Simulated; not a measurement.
GdHSe:
```yaml
crystal:
  lattice:
    - [3.88226, 0.00000, 0.00000]
    - [-1.94113, 3.36213, 0.00000]
    - [0.00000, 0.00000, 3.95382]
  atoms:
    - { symbol: Gd, position: [0.00000, 0.00000, 0.00000] }
    - { symbol: H, position: [0.33333, 0.66667, 0.00000] }
    - { symbol: Se, position: [0.66667, 0.33333, 0.50000] }
```

Relaxed with r²SCAN. The run started spin-polarised and ended ferromagnetic. Special points in fractions of this cell's reciprocal vectors: Γ (0.000, 0.000, 0.000); M (0.500, 0.000, 0.000); K (0.333, 0.333, 0.000); A (0.000, 0.000, 0.500); L (0.500, 0.000, 0.500); H (0.333, 0.333, 0.500).

Q: List the band energies nearest the valence-band maximum at these points for r²SCAN (plane waves, PAW).

A: In eV from the valence-band maximum; about four levels below and three above (degenerate sets whole), none deeper than 8.9 eV; points with the same levels are listed once.

```csv
k,below,above
Γ ↑,-3.53 -1.66 -1.66 -1.59,1.67 3.98 3.98
M ↑,-4.71 -2.48 -2.26 -1.39,3.10 3.46 4.60
K ↑,-4.47 -3.97 -2.44 -0.79,2.20 3.06 3.27
A ↑,-4.69 -1.22 -1.22 0.00,1.83 1.83 3.95 3.95
L ↑,-4.04 -3.56 -3.05 -2.46,4.00 5.05 5.15
H ↑,-4.05 -3.62 -3.09 -2.44,4.41 4.55 5.45
Γ ↓,-3.70 -1.69 -1.59 -1.59,1.50 2.29 2.29
M ↓,-5.10 -2.49 -2.13 -1.53,1.95 2.26 2.31
K ↓,-4.21 -3.83 -2.50 -1.12,2.11 2.20 2.34
A ↓,-6.15 -1.37 -1.37 -0.74,2.20 2.36 2.36
L ↓,-3.87 -3.44 -2.85 -2.37,2.19 2.28 2.34
H ↓,-3.95 -3.36 -2.93 -2.24,2.19 2.29 2.31
```

Space group P-6m2. The workflow started from a Materials Project entry (that database holds measured and hypothetical structures alike); the Crystallography Open Database copy checked does not list it. Whether it is the stable phase at ambient conditions was not checked. Symmetry was held in the r²SCAN relaxation; whether a distortion lowers the energy is not shown. Spin order of the final state: ferromagnetic. This is not the lowest order found: on coarse meshes, three antiferromagnetic orders in doubled cells came out slightly lower in energy, with wider gaps (about 2.0 to 2.2 eV, against 1.5 eV for the ferromagnet). The 4f shell is in the valence, and the state reached may lie above the lowest one. Other orbital occupations within this spin state were not tried. No Hubbard U is applied. Scalar-relativistic: spin–orbit coupling is off unless named, which matters more the heavier the elements.

Potentials: the later of the program's two PAW sets.
